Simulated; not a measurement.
SiO₂ in space group Fd-3m (No. 227; Si on 8a, O on 16c) under volume change, plane-wave PAW PBEsol, scaled uniformly.

```
V (Å³/atom)  E − E(relaxed) (meV/atom)     P (GPa)  gap on the k-mesh (eV)
-----------  -------------------------  ----------  ----------------------
15.551                            75.2       16.95                    5.73
16.064                      (withheld)  (withheld)              (withheld)
16.577                             7.6        4.83                    5.60
17.089                             0.0        0.00                    5.49
17.602                             6.8       -4.15                    5.34
18.115                      (withheld)  (withheld)              (withheld)
18.627                            55.8      -10.81                    4.94
```

**Question.** Fill in the missing entries.

**Answer.** 
- 16.064, E − E(relaxed) (meV/atom): 31.8
- 16.064, P (GPa): 10.43
- 16.064, gap on the k-mesh (eV): 5.67
- 18.115, E − E(relaxed) (meV/atom): 25.9
- 18.115, P (GPa): -7.73
- 18.115, gap on the k-mesh (eV): 5.16

**Question.** What does a third-order Birch–Murnaghan fit give for V₀, B₀ and B′?

**Answer.** V₀ = 17.09 Å³/atom, B₀ = 149 GPa, B′ = 4.0.

**Question.** How does the gap respond to pressure near equilibrium?

**Answer.** dE_g/d ln V ≈ -4.5 eV, so dE_g/dP = −(dE_g/d ln V)/B₀ ≈ 30 meV/GPa (for the gap sampled on this mesh).

This is a known high-temperature phase of the composition, the ideal β-cristobalite structure, computed here at zero temperature. The PBEsol relaxation kept the symmetry of its start, and symmetry holds the Si–O–Si links straight at every volume, so B₀ is that of a framework whose tetrahedra can't tilt. At this level the phase is dynamically unstable (imaginary phonons).

Potentials: the later of the program's two PAW sets.
